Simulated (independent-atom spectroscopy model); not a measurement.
Simulated ion backscattering from a thin film (Rutherford cross sections with L'Ecuyer screening, mean atomic weights, no energy loss or resonances); ideal resolution, and atoms about as light as the ion give no peak. Conditions: 1 MeV ⁴He ions, scattering angle 165°.

Question: Which composition gives this spectrum?

```
energy (keV)  relative intensity
         366                 2.6
         864               100.0
```

In this model the signal per atom, relative to the largest, is 0.0260 for the peak at 366, 1.00 for the peak at 864.

A. Ag₃O
B. Ag₂O
C. Ag₂O₃
D. AgO

Answer: D. Assignments: 366 O, 864 Ag. Intensity over signal per atom gives O 2.6/0.0260 ≈ 100, Ag 100.0/1.00 ≈ 100, in the ratio 1 : 1.
